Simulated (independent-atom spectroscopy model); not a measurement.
Calculated thin-foil intensities (RBEB ionisation, xraylib yields and rates) for an ideal detector. Only a fixed set of main lines is modelled (Kα, Kβ; from Sc Lℓ, Lη, Lα, Lβ1-4,6,15, Lγ1-3; from Gd Mα and Mβ, which are rough), and Siegbahn partners within 80 eV are merged at their weighted mean. Lines under 0.5 % are left out. Conditions: 80 keV beam, spectrum up to 10 keV.

Problem. Which composition gives this spectrum?

```
energy (keV)  relative intensity
       0.183                31.6
       2.377                 3.7
       2.519                 1.1
       2.696               100.0
       2.834                36.2
       2.906                 8.4
       2.923                0.69
       3.001                 6.7
       3.144                 2.5
       3.364                 1.4
       4.633                0.82
       5.228                20.7
       5.722                 9.0
       5.723                 1.3
       5.829                 2.0
       6.090                 3.4
       6.604                 1.5
       6.894                0.79
```

In this model the signal per atom, relative to the largest, is 0.316 for the peak at 0.183, 1.00 for the peak at 2.696, 0.827 for the peak at 5.228.

A. NdBRh₃
B. Nd₂B₃Rh₂
C. NdB₂Rh₃
D. NdB₄Rh₄

Solution. D. Assignments: 0.183 B Kα1,2, 2.377 Rh Lℓ, 2.519 Rh Lη, 2.696 Rh Lα1,2, 2.834 Rh Lβ1, 2.906 Rh Lβ3,4, 2.923 Rh Lβ6, 3.001 Rh Lβ2,15, 3.144 Rh Lγ1, 3.364 Rh Lγ2,3, 4.633 Nd Lℓ, 5.228 Nd Lα1,2, 5.722 Nd Lβ1, 5.723 Nd Lβ4, 5.829 Nd Lβ3, 6.090 Nd Lβ2,15, 6.604 Nd Lγ1, 6.894 Nd Lγ2,3. Intensity over signal per atom gives B 31.6/0.316 ≈ 100, Rh 100.0/1.00 ≈ 100, Nd 20.7/0.827 ≈ 25, in the ratio 4 : 4 : 1.
